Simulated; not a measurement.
Input file for the program:

Input:
```yaml
crystal:
  lattice:
    - [-3.8246934678, 3.8246934678, 5.4093826424]
    - [3.8246934678, -3.8246934678, 5.4093826424]
    - [3.8246934678, 3.8246934678, -5.4093826424]
  atoms:
    - { symbol: Cs, position: [0.75, 0.25, 0.5] }
    - { symbol: Cs, position: [0.25, 0.75, 0.5] }
    - { symbol: Ca, position: [0.0, 0.0, 0.0] }
    - { symbol: Ca, position: [0.5, 0.5, 0.0] }
    - { symbol: Cl, position: [0.7437028401, 0.2437028401, 0.9874056801] }
    - { symbol: Cl, position: [0.2562971599, 0.7562971599, 0.0125943199] }
    - { symbol: Cl, position: [0.2437028401, 0.2562971599, 0.5] }
    - { symbol: Cl, position: [0.7562971599, 0.7437028401, 0.5] }
    - { symbol: Cl, position: [0.25, 0.25, 0.0] }
    - { symbol: Cl, position: [0.75, 0.75, 0.0] }
kpoints:
  mp_grid: { grid: [5, 5, 5] }
hamiltonian:
  xc: r2scan
  pseudopotentials: { kind: paw }
scf:
  occupations: { method: gaussian, width: 0.01 }
relax:
  f_tol: 0.01
  max_steps: 60
  cell: { stress_tol: 0.008 }
output: { eigenvalues: true }
```

Output (shortened):

```
Pseudopotential: Cs, paw, valence charge 9
Pseudopotential: Ca, paw, valence charge 10
Pseudopotential: Cl, paw, valence charge 7
Functional definition: r2SCAN
Crystal: 10 atoms, lattice volume = 316.520 Å³
Basis set: ecut = 500 eV, 7991 PW (Γ), exchange–correlation on 240×240×240 points (64 copies of the dense FFT grid, shifted against one another)
Bands: 50, of which v1, the nominal top of the filled ones, is band 40 counted from 1 (39 counted from 0)
Symmetry: 16 space group operations
Space group: I4/mcm (ITA 140), of the structure as read, at distance tolerance 6.8e-5 Å
k-points: 18 of 125
SCF iter   1: F=—  HF=-21542.419348 eV  |F-HF|=—  |Δ(HF+E_count)|=         —  Δρ=4.25e-3  dr2=4.30e-2  dr2_τ=1.61e-2  ethr=1.77e-3  ⟨swp⟩=14.1  Hψ=5277  notcnv=0  defer=1
preconditioner: auto → Resta (q_TF=auto, 2.169 Å⁻¹)
SCF iter   2: F=—  HF=-21542.534158 eV  |F-HF|=—  |Δ(HF+E_count)|=   1.15e-1  Δρ=2.14e-3  dr2=1.08e-2  dr2_τ=3.58e-4  ethr=5.37e-5  ⟨swp⟩=3.6  Hψ=1980  notcnv=0  defer=80
SCF iter   3: F=—  HF=-21542.531331 eV  |F-HF|=—  |Δ(HF+E_count)|=   2.83e-3  Δρ=2.75e-4  dr2=2.22e-4  dr2_τ=3.62e-5  ethr=1.35e-5  ⟨swp⟩=4.0  Hψ=1776  notcnv=0  defer=80
SCF iter   4: F=—  HF=-21542.531428 eV  |F-HF|=—  |Δ(HF+E_count)|=   9.70e-5  Δρ=5.27e-5  dr2=7.65e-6  dr2_τ=9.71e-7  ethr=2.78e-7  ⟨swp⟩=2.0  Hψ=1640  notcnv=0  defer=80
SCF iter   5: F=—  HF=-21542.531602 eV  |F-HF|=—  |Δ(HF+E_count)|=   1.74e-4  Δρ=1.23e-5  dr2=6.08e-7  dr2_τ=1.00e-7  ethr=9.56e-9  ⟨swp⟩=2.0  Hψ=1438  notcnv=0  defer=80
SCF iter   6: F=-21542.531602 eV  HF=-21542.531602 eV  |F-HF|=3.66e-9  |Δ(HF+E_count)|=   2.68e-8  Δρ=3.41e-6  dr2=6.19e-8  dr2_τ=7.99e-9  ethr=1.25e-10  ⟨swp⟩=14.4  Hψ=4940  notcnv=0
SCF 1 converged in 6 iterations: F = -21542.531602 eV  dr2 = 6.19e-8
relax step   1: F+E_penalty+E_count = -21542.53160176 eV  Δ(F+E_penalty+E_count) = +0.000e0 eV  max|allowed force component| = 2.709e-4 eV/Å  Δτ_max = 0.0000 Å  P = -0.003 GPa  Ω = 316.520 Å³  (6 SCF iters, dr2 threshold 1.00e-7 eV, accepted)
Crystal: 10 atoms, lattice volume = 316.494 Å³
iter 1 solved again at ethr=4.62e-10 eV; its pass at ethr=3.10e-3 eV (dr2=3.70e-7 eV) is discarded
SCF iter   1: F=—  HF=-21542.531606 eV  |F-HF|=—  |Δ(HF+E_count)|=         —  Δρ=9.28e-6  dr2=3.56e-7  dr2_τ=2.24e-6  ethr=4.62e-10  ⟨swp⟩=3.2  Hψ=4698  notcnv=0
preconditioner: auto → Resta (q_TF=auto, 2.169 Å⁻¹)
SCF iter   2: F=—  HF=-21542.531608 eV  |F-HF|=—  |Δ(HF+E_count)|=   1.90e-6  Δρ=4.84e-6  dr2=1.07e-7  dr2_τ=3.18e-9  ethr=4.45e-10  ⟨swp⟩=2.0  Hψ=1620  notcnv=0
SCF iter   3: F=—  HF=-21542.531608 eV  |F-HF|=—  |Δ(HF+E_count)|=   2.01e-8  Δρ=1.35e-6  dr2=6.13e-9  dr2_τ=6.47e-10  ethr=1.34e-10  ⟨swp⟩=2.6  Hψ=1714  notcnv=0
SCF iter   4: F=—  HF=-21542.531608 eV  |F-HF|=—  |Δ(HF+E_count)|=   8.27e-9  Δρ=5.08e-7  dr2=7.93e-10  dr2_τ=7.10e-11  ethr=7.66e-12  ⟨swp⟩=2.0  Hψ=1441  notcnv=0
SCF iter   5: F=-21542.531608 eV  HF=-21542.531608 eV  |F-HF|=2.55e-11  |Δ(HF+E_count)|=  8.37e-10  Δρ=9.63e-8  dr2=3.87e-11  dr2_τ=5.18e-12  ethr=1.00e-12  ⟨swp⟩=4.6  Hψ=3134  notcnv=0
SCF 2 converged in 5 iterations: F = -21542.531608 eV  dr2 = 3.87e-11
relax step   2: F+E_penalty+E_count = -21542.53160781 eV  Δ(F+E_penalty+E_count) = -6.053e-6 eV  max|allowed force component| = 2.413e-4 eV/Å  Δτ_max = 0.0002 Å  P = -0.001 GPa  Ω = 316.494 Å³  energy of the carried Pulay correction = +1.760e-6 eV  (5 SCF …
Crystal: 10 atoms, lattice volume = 316.494 Å³
iter 1 solved again at ethr=1.26e-7 eV; its pass at ethr=3.10e-3 eV (dr2=1.01e-4 eV) is discarded
SCF iter   1: F=—  HF=-21542.531445 eV  |F-HF|=—  |Δ(HF+E_count)|=         —  Δρ=2.83e-7  dr2=9.91e-11  dr2_τ=3.58e-11  ethr=1.26e-7  ⟨swp⟩=4.8  Hψ=8570  notcnv=0
preconditioner: auto → Resta (q_TF=auto, 2.169 Å⁻¹)
SCF iter   2: F=—  HF=-21542.531608 eV  |F-HF|=—  |Δ(HF+E_count)|=   1.63e-4  Δρ=1.43e-7  dr2=3.98e-11  dr2_τ=2.80e-11  ethr=1.00e-12  ⟨swp⟩=4.0  Hψ=2537  notcnv=0
SCF iter   3: F=—  HF=-21542.531608 eV  |F-HF|=—  |Δ(HF+E_count)|=  7.28e-12  Δρ=9.36e-8  dr2=1.72e-11  dr2_τ=2.65e-12  ethr=1.00e-12  ⟨swp⟩=1.0  Hψ=900  notcnv=0
SCF iter   4: F=-21542.531608 eV  HF=-21542.531608 eV  |F-HF|=3.64e-12  |Δ(HF+E_count)|=  1.82e-11  Δρ=1.39e-8  dr2=8.19e-13  dr2_τ=1.24e-13  ethr=1.00e-12  ⟨swp⟩=6.2  Hψ=4448  notcnv=0
SCF 3 converged in 4 iterations: F = -21542.531608 eV  dr2 = 8.19e-13
relax step   3: F+E_penalty+E_count = -21542.53160805 eV  Δ(F+E_penalty+E_count) = -2.420e-7 eV  max|allowed force component| = 2.401e-4 eV/Å  Δτ_max = 0.0000 Å  P = -0.001 GPa  Ω = 316.494 Å³  stress off target by 4.36e-3 GPa  SCF on the basis re-selected at …
basis re-selected at this cell: Δ(F+E_penalty+E_count) = -2.420e-7 eV, ΔP =  0.000 GPa vs the last step
the relaxation is at rest under the 16 symmetry operations that the run kept from its start: a minimum is not shown …
SCF converged after 4 iterations
Stability not checked: this state was not tested for a lower state beside it, because too few of the mixer's solves of this state at the end of the SCF gave a …
Free energy (F): -21542.531608 eV
Harris-Foulkes:  -21542.531608 eV  (|F-HF|=3.64e-12)
Internal energy: -21542.531608 eV  (E = F + TS)
E sigma→0 (E₀):  -21542.531608 eV
Fermi energy:    4.735006 eV
--- Per-component energies (eV) ---
  E_band       = -602.992300
  E_kinetic    = 1808.899142
  E_local      = -3868.712417  (includes V_loc(G=0)·N_el)
  E_nonlocal   = 353.957656
  E_hartree    = 1317.668446
  E_xc         = -1228.053506
  E_vxc        = -1478.410280  (∫ρ·V_xc dr)
  E_paw        = -15913.484295  (= ΣΔE_a)
  E_vpaw       = -134.001001  (= ΣTr[D̂ρ^β])
  E_aug_tail   = 0.000215  (compensation charges beyond the density's cutoff)
  E_vtau       = 79.937480  (kinetic-family band-sum trace: ∫τ·v_τ [+ j·A + Jᵃ·Aᵃ] dr)
  E_ewald      = -4011.646836
  E_core_change = -1.160013  (= ΣΔE_core)
  E_smearing   =  0.000000  (= −TS)
  E_closure    = 0.000000  (closes the sum)
  Σ components = -21542.531608   (vs F -21542.531608, Δ=0.00e0)
  [band-id]    e_kinetic+e_local+e_nonlocal+2·e_hartree+e_vxc+e_vpaw+e_augmentation_tail+e_vtau = -602.992313   (vs E_band -602.992300, Δ=-1.28e-5)
--- Forces (eV/Å), atoms counted from 1 ---
  atom   1  Cs     0.00000000     0.00000000     0.00000000
  atom   2  Cs     0.00000000     0.00000000     0.00000000
  atom   3  Ca     0.00000000     0.00000000     0.00000000
  atom   4  Ca     0.00000000     0.00000000     0.00000000
  atom   5  Cl     0.00024008     0.00024008     0.00000000
  atom   6  Cl    -0.00024008    -0.00024008     0.00000000
  atom   7  Cl    -0.00024008     0.00024008     0.00000000
  atom   8  Cl     0.00024008    -0.00024008     0.00000000
  atom   9  Cl     0.00000000     0.00000000     0.00000000
  atom  10  Cl     0.00000000     0.00000000     0.00000000
  max |Σ_I F_I| component: 1.36e-19 eV/Å
--- Stress (GPa, compression-positive) ---
       -0.003673       0.000000       0.000000
        0.000000      -0.003673       0.000000
        0.000000       0.000000       0.004358
  P = ⅓ Tr σ = -0.0010 GPa (-0.010 kbar)
--- Band table (eV; the first three rows and the last of 18) ---
  k-point 0: bands = ["-37.9116", "-37.9110", "-18.1161", "-18.1161", "-18.1161", "-18.0790", "-18.0789", "-18.0789", "-17.7617", "-17.7502", "-11.7174", "-11.3760", "-11.3760", "-11.3282", "-11.3280", "-11.3280", "-4.3435", "-4.3435", "-4.3421", "-4.2436", …
  k-point 1: bands = ["-37.9115", "-37.9110", "-18.1163", "-18.1162", "-18.1031", "-18.0927", "-18.0789", "-18.0788", "-17.7594", "-17.7512", "-11.6810", "-11.3859", "-11.3747", "-11.3654", "-11.3313", "-11.3311", "-4.3173", "-4.3160", "-4.2903", "-4.2330", …
  k-point 2: bands = ["-37.9114", "-37.9111", "-18.1166", "-18.1165", "-18.1147", "-18.0818", "-18.0786", "-18.0785", "-17.7559", "-17.7529", "-11.6320", "-11.4779", "-11.3725", "-11.3378", "-11.3362", "-11.3354", "-4.2743", "-4.2732", "-4.2155", "-4.2153", …
  k-point 17: bands = ["-37.9113", "-37.9112", "-18.1181", "-18.1133", "-18.1130", "-18.0822", "-18.0821", "-18.0783", "-17.7549", "-17.7536", "-11.5979", "-11.5152", "-11.3679", "-11.3425", "-11.3406", "-11.3318", "-4.2641", "-4.2496", "-4.2254", "-4.2176", …
--- Relaxed structure (2 steps of the walk, 2 accepted, 1 SCFs on fresh bases) ---
  F+E_penalty+E_count = -21542.53160805 eV   max|allowed force component| = 2.401e-4 eV/Å   (the final SCF, on the basis selected at the relaxed cell)
  cell:  # Å, volume = 316.4943 Å³
    - [-3.824321097317393, 3.824321097317393, 5.409998617748743]
    - [3.824321097317393, -3.824321097317393, 5.409998617748743]
    - [3.824321097317393, 3.824321097317393, -5.409998617748743]
  atoms:
    - { symbol: Cs, position: [0.7500000000000002, 0.25, 0.5000000000000001] }
    - { symbol: Cs, position: [0.25, 0.7500000000000002, 0.5000000000000001] }
    - { symbol: Ca, position: [0.0, 0.0, 0.0] }
    - { symbol: Ca, position: [0.5000000000000001, 0.5000000000000001, 0.0] }
    - { symbol: Cl, position: [0.7437177523641609, 0.24371775236416104, 0.987435504728322] }
    - { symbol: Cl, position: [0.25628224763583907, 0.7562822476358391, 0.012564495271677911] }
    - { symbol: Cl, position: [0.24371775236416107, 0.256282247635839, 0.5] }
    - { symbol: Cl, position: [0.756282247635839, 0.743717752364161, 0.5] }
    - { symbol: Cl, position: [0.25000000000000006, 0.25000000000000006, 0.0] }
    - { symbol: Cl, position: [0.75, 0.75, 0.0] }
```

Cost: very roughly 110 core-seconds on shared cores.

The first step of the workflow began from a Materials Project structure, measured or hypothetical; the Crystallography Open Database copy checked does not list it. Whether it is the stable phase at ambient conditions was not checked. The cell lies within 0.15 Å of space group Pm-3m (cubic perovskite), so the lower symmetry may be a remainder of the relaxation. Symmetry was held in the r²SCAN relaxation; whether a distortion lowers the energy is not shown. Spin–orbit coupling is left out wherever it is not named.

Potentials: the later of the program's two PAW sets.

The program is a plane-wave DFT code.
